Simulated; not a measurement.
Is this HfCrSi structure a true minimum?

It was relaxed at this level from a Materials Project cell.

All numbers below come from an electronic-structure code, DFT PBE, scalar-relativistic, plane waves, PAW. Plane waves to 420 eV, a k mesh through Γ of 6×12×6 on the computed 12-atom cell and Gaussian smearing (0.10 eV); no spin polarisation.

The cell below (12 atoms, space group Pnma (No. 62)) is relaxed within its symmetry.

```
Hf Cr Si
1.0
     6.71032    0.00000    0.00000
     0.00000    3.45866    0.00000
     0.00000    0.00000    7.86346
Hf Cr Si
4 4 4
Direct
  0.04321 0.25000 0.33095
  0.54321 0.25000 0.16905
  0.95679 0.75000 0.66905
  0.45679 0.75000 0.83095
  0.12460 0.25000 0.94095
  0.62460 0.25000 0.55905
  0.87540 0.75000 0.05905
  0.37540 0.75000 0.44095
  0.25962 0.25000 0.63347
  0.75962 0.25000 0.86653
  0.74038 0.75000 0.36653
  0.24038 0.75000 0.13347
```

For the test it was strained at random (σ = 1.5 % a component), the atoms were moved at random (σ = 0.10 Å), and all was relaxed again on a coarse 6×4×4 mesh (in the run’s order of axes) with 0.20 eV smearing, with no symmetry imposed.

Spin–orbit coupling, which can matter for Hf, is left out. 

Question: Is the structure stable against such a distortion?

Answer: It returns, within 1 meV/atom of the unmoved cell on that mesh and with the same symmetry when read at 0.1 Å. No instability shows in this cell; modes of other wave vectors, which need another repeat, aren't tested.

Wall-clock times with 12 atoms in the input, where recorded: PBE single point (2 runs), 7.1 to 26 s each; PBE cell relaxation (2 runs), 2.6 to 3.7 min each. They ran on 4 threads of Intel Xeon Platinum 8488C (Sapphire Rapids). Launch command: `dft run input.yaml --threads 4 --pin off --max-ram 8192MiB --backend cpu --events-out ev --progress --plain --runs-dir out`. This isn't a like-for-like benchmark. The hosts were shared with other jobs. The program was a development build.
